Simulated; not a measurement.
SnMo$_{2}$N:
```xyz
8
Lattice="3.2178 0.0000 0.0000 -1.6089 2.7867 0.0000 0.0000 0.0000 12.9224" Properties=species:S:1:pos:R:3 pbc="T T T"
Sn     0.0000     1.8578     9.6918
Sn     1.6089     0.9289     3.2306
Mo     0.0000     1.8578     0.9886
Mo     1.6089     0.9289     7.4498
Mo     1.6089     0.9289    11.9338
Mo     0.0000     1.8578     5.4726
N      0.0000     0.0000     0.0000
N      0.0000     0.0000     6.4612
```

Relaxed with PBEsol. Special points in fractions of this cell's reciprocal vectors: Γ (0.000, 0.000, 0.000); M (0.500, 0.000, 0.000); K (0.333, 0.333, 0.000); A (0.000, 0.000, 0.500); L (0.500, 0.000, 0.500); H (0.333, 0.333, 0.500).

Problem. List the band energies nearest the Fermi level at these points for DFT-PBEsol with PAW potentials.

Solution. In eV from the Fermi level; about four levels below and three above (degenerate sets whole), none deeper than 8.9 eV; points with the same levels are listed once.

```
k                    below                          above
-  -----------------------  -----------------------------
Γ  -0.42 -0.42 -0.18 -0.18            0.84 0.89 1.27 1.27
M  -0.55 -0.41 -0.32 -0.19                 0.11 0.52 0.55
K  -0.95 -0.95 -0.43 -0.11            1.29 1.29 1.55 1.55
A  -0.30 -0.30 -0.30 -0.30  0.85 0.85 1.29 1.29 1.29 1.29
L  -0.49 -0.49 -0.33 -0.33            0.20 0.20 1.38 1.38
H  -1.89 -1.89 -0.51 -0.51            0.79 0.79 1.44 1.44
```

Space group P6_3/mmc. The start of the workflow was typed in or built on a structure type; neither database checked (COD, Materials Project) lists it. Its standing as an ambient phase is unchecked. The cell was relaxed with PBEsol under the symmetry of its start; its stability against distortions is not shown here. The workflow began spin-polarised and lost its moments. Scalar-relativistic: spin–orbit coupling is off unless named, which matters more the heavier the elements.

Potentials: the earlier of the program's two PAW sets. The files were generated under PBE; for other functionals the program regenerates the frozen cores, and for LDA and PBEsol the local potential too.
